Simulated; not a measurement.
P₂Ru (Pnnm), relaxed with LDA (plane waves, PAW): a = 5.077 Å, b = 5.839 Å, c = 2.850 Å, α = β = γ = 90.00°.

| Property | Result |
|---|---|
| gap (eV) | 0.45 |
| B₀ by P(V) fit (GPa) | 212 |

Q: The same phase is relaxed and computed with HSE06 in the same code. What are the cell and these values now?

A: a = 5.0922 Å, b = 5.8773 Å, c = 2.8607 Å, α = β = γ = 90.00°.

- gap (eV): 1.05
- B₀ by P(V) fit (GPa): 211

Standing as an ambient phase not checked: P2Ru, Pnnm (P on 4g, Ru on 2a). All cells were relaxed under the symmetry of their starts (and spin orders); stability against distortions was not tested throughout. Rows with no word on spin ran without spin polarisation. Spin–orbit coupling is left out wherever it is not named.

Potentials: the later of the program's two PAW sets.

The program is a plane-wave DFT code.
